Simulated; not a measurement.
**Kick test of a cell of MoRh**

It was reached by relaxing an invented guess, and it needn't be the stable form of this composition.

Computed with DFT PBE, scalar-relativistic, plane waves, PAW. Cutoff 420 eV; k points 18×18×10 on the computed 2-atom cell (Γ-centred); Gaussian smearing, width 0.10 eV; no spin polarisation.

The cell below (2 atoms, space group P-6m2 (No. 187)) is relaxed within its symmetry.

```yaml
crystal:
  lattice:
    - [2.77688, 0.00000, 0.00000]
    - [-1.38844, 2.40485, 0.00000]
    - [0.00000, 0.00000, 4.43070]
  atoms:
    - { symbol: Mo, position: [0.00000, 0.00000, 0.00000] }
    - { symbol: Rh, position: [0.33333, 0.66667, 0.50000] }
```

For the test a repeat of it with 4 atoms (edges 2.78, 4.43, 4.81 Å) was strained at random (σ = 1.5 % a component), the atoms were moved at random (σ = 0.05 Å), and all was relaxed again on a coarse 8×6×4 mesh (in the run’s order of axes) with 0.20 eV smearing, with no symmetry imposed.

Problem. Is the structure stable against such a distortion?

Solution. It returns, within 1 meV/atom of the unmoved cell on that mesh and with the same symmetry when read at 0.1 Å (Amm2 at 0.01 Å, so small strains and shifts remain). So it is stable against the distortions that fit this cell and that this random move excites. Modes that don't fit the cell aren't tested.

Wall time of the runs, where recorded: PBE single point (4 atoms), 8.6 s; PBE cell relaxation (2 runs, 2 to 4 atoms), 73 s to 1.8 min each. They ran on one thread of Intel Xeon at 2.7 GHz. Each time covers all that its run computed. The hosts were shared, so the times are rough. The program was a development build.
